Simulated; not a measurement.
Formation energies at 0 K from DFT-PBE with PAW potentials, against the elements in the same set-up, with no fitted corrections:

```json
[
 {"phase": "Li3In2, R-3m (Li on 6c, Li on 3a, In on 6c)", "ΔH_f (eV/atom)": "-0.307"},
 {"phase": "LiIn, Fd-3m (Li on 8a, In on 8b)", "ΔH_f (eV/atom)": "-0.269"}
]
```

**Question.** Is Li2In, Cmcm (Li on 4c, Li on 4c, In on 4c) stable against these phases and the elements? Estimate its formation energy too.

**Answer.** Its ΔH_f is -0.298 eV/atom. The lowest competing mixture is 0.83 Li3In2 + 0.17 Li (fractions of atoms) at -0.256 eV/atom, so it lies 41 meV/atom below it and is stable within this set. The full set behind this holds at least three quarters of the ordered compounds of these elements in the selection from the Crystallography Open Database that was checked; others could change the result.

Standing as an ambient phase not checked: Li2In, Cmcm (Li on 4c, Li on 4c, In on 4c); Li3In2, R-3m (Li on 6c, Li on 3a, In on 6c); LiIn, Fd-3m (Li on 8a, In on 8b). Perhaps ordered models of mixed-site phases: Li2In, Cmcm (Li on 4c, Li on 4c, In on 4c). All cells were relaxed under the symmetry of their starts (and spin orders); stability against distortions was not tested throughout. Spin–orbit coupling is left out wherever it is not named.

Potentials: the later of the program's two PAW sets.

Formation energies count from the lowest solids of the elements computed at the same level, not from gases.
